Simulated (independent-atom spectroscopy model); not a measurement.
**Sc₂InCu₂: ion backscattering**

Material: Sc₂InCu₂, density 6.133 g/cm³ (from a DFT-relaxed cell). Simulated ion backscattering from a thin film (Rutherford cross sections with L'Ecuyer screening, mean atomic weights, no energy loss or resonances); ideal resolution, and atoms about as light as the ion give no peak.

Conditions: 2 MeV ⁷Li ions, scattering angle 150°.

| energy (keV) | assignment | relative intensity | kinematic factor | cross section (b/sr) |
| --- | --- | --- | --- | --- |
| 1111 | Sc | 35.7 | 0.5557 | 1.41 |
| 1322 | Cu | 69.5 | 0.6611 | 2.74 |
| 1592 | In | 100.0 | 0.7958 | 7.88 |

Question: How do the shares of the listed intensity compare with the atomic fractions?

Answer: In: 48.7 % of the intensity, 20.0 % of the atoms; Cu: 33.9 % of the intensity, 40.0 % of the atoms; Sc: 17.4 % of the intensity, 40.0 % of the atoms. The Rutherford cross section grows roughly as Z².
